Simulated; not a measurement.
CaO (rock salt)

```yaml
crystal:
  lattice:
    - [0.00000, 2.35390, 2.35390]
    - [2.35390, 0.00000, 2.35390]
    - [2.35390, 2.35390, 0.00000]
  atoms:
    - { symbol: Ca, position: [0.00000, 0.00000, 0.00000] }
    - { symbol: O, position: [0.50000, 0.50000, 0.50000] }
```

The slice is a {110} plane (indices of the conventional cell) through the point (0.500, 0.500, 0.500) (fractional), spanned by u = [100] and v = [1 -1 -1] in vectors of this cell: u (3.33 Å) and v (4.71 Å, at 90° to u). It covers one period; positions are fractions (u, v).

Method: LDA (plane waves to 420 eV, PAW, scalar-relativistic). k mesh 12×12×12. Near the nuclei the fields are pseudised (PAW); where an atom keeps semicore shells as valence, they peak there. CaO was relaxed with its symmetry unable to fall. The relaxation of CaO began in Cmce and ended in this group.

Q: What is the valence density on the shortest Ca–O line in this plane (2.35 Å), at its midpoint?

A: 0.29 e/Å³.

Q: What is the ELF at the midpoint of the shortest Ca–O line in this plane (2.35 Å)?

A: 0.10.

Q: Sketch the electrostatic potential energy of an electron, from the cell's mean on this plane as a map.

A: 
```
|xxxxxxx@@%%%%%%@@xxxxxx|
|xxxxxxx@@%%%%%@@@xxxxxx|
|xxxxxxx@@@%%%%@@@xxxxxx|
|xxxxxx@@@@%%%%@@@@xxxxx|
|xxxxx@@@@@%%%%@@@@@xxxx|
|xxxx@@@@@@%%%%@@@@@@xxx|
|**##%%%%%%%%%%%%%%%%###|
|==++*##%%%%%%%%%%##*++=|
|  .:-+*##%%%%%%##*+-:. |
|xxxx :=+##%%%%##+=: xxx|
|xxxxx :=*#%%%%#*=: xxxx|
|xxxxxx :+*#%%#*+: xxxxx|
|xxxxxxx.=*#%%#*=.xxxxxx|
|xxxxxxx -+#%%#+- xxxxxx|
|xxxxxxx -+####+- xxxxxx|
|xxxxxxx :+####+: xxxxxx|
|xxxxxxx -+####+- xxxxxx|
|xxxxxxx -+#%%#+- xxxxxx|
|xxxxxxx.=*#%%#*=.xxxxxx|
|xxxxxx :+*#%%#*+: xxxxx|
|xxxxx :=*#%%%%#*=: xxxx|
|xxxx :=+##%%%%##+=: xxx|
|  .:-+*##%%%%%%##*+-:. |
|==++*##%%%%%%%%%%##*++=|
|*###%%%%%%%%%%%%%%%%##*|
|xxxx@@@@@@%%%%@@@@@@xxx|
|xxxxx@@@@@%%%%@@@@@xxxx|
|xxxxxx@@@@%%%%@@@@xxxxx|
|xxxxxxx@@@%%%%@@@xxxxxx|
|xxxxxxx@@@%%%%%@@xxxxxx|
|xxxxxxx@@%%%%%%@@xxxxxx|
|xxxxxxx%@%%%%%%@%xxxxxx|
```
Scale: ten equal steps from 0.00 (start of ' ') to 8.69 (end of '@'), in the order ' .:-=+*#%@'. Values: electrostatic potential energy of an electron, from the cell's mean, in eV. The map has 23 points along u (one character each, u = 0 at the left) and 32 along v (v = 0 in the bottom row). Points within 1 Å of a nucleus are blanked (x), as the pseudised field means little there. Values under 0 eV are set to 0. The zero, the cell's mean, hangs on the PAW cores.
